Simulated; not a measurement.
With the unnamed program at the PBEsol level (PAW), GaN in the tetragonal phase (P4_2/mnm; Ga on 4g, N on 4f) relaxes to a = 5.470 Å, c = 3.183 Å. Against the elements it lies at -0.52 eV/atom, with no fitted shifts.

The Kohn–Sham gap is 1.87 eV (smallest direct gap 1.88 eV). The valence maximum lies on the M–Γ line, 89 % of the way from M and the conduction minimum at Γ. The screened hybrid HSE06 puts the gap at 3.18 eV. Gap from PBEsol with spin–orbit coupling: 1.87 eV. Electrons at the band edge weigh 0.17 mₑ (isotropic). The hole mass is 0.42, 1.7, 1.9 mₑ (principal values).

The bulk modulus is 1740 kbar. The relaxed-ion elastic constants in GPa are C11 = 261, C12 = 122, C13 = 117, C33 = 369, C44 = 85.1, C66 = 96.0. The elastic constants imply a Debye temperature near 564 K. Perturbation theory gives ε∞ = 5.73 (xx = yy), 5.70 (zz). Letting the ions move raises it to ε0 = 10.7 (xx = yy), 8.94 (zz). Born charges are Ga +2.63, N -2.63 e. The phonon dispersion is stable (no imaginary branch). Without the LO–TO term the highest mode at Γ lies at 730 cm^-1.

The start of the workflow was typed in or built on a structure type; neither database checked (COD, Materials Project) lists it. It is not the phase usual at ambient conditions (space group No. 186, 216). The PBEsol relaxation kept the symmetry of its start. The references are the lowest solids computed at this level, not always the standard phases (solids in place of the gases). Spin–orbit coupling is left out wherever it is not named.

Potentials: the later of the program's two PAW sets.
